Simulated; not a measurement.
According to LDA in a plane-wave PAW code, Ca in the bcc (W type) structure (Im-3m) relaxes to a = 4.217 Å.

Electronic character: metallic (no gap).

This is a known high-temperature phase of the composition, computed here at zero pressure and temperature. The cell was relaxed with LDA under the symmetry of its start; its stability against distortions is not shown here.

Potentials: the later of the program's two PAW sets.
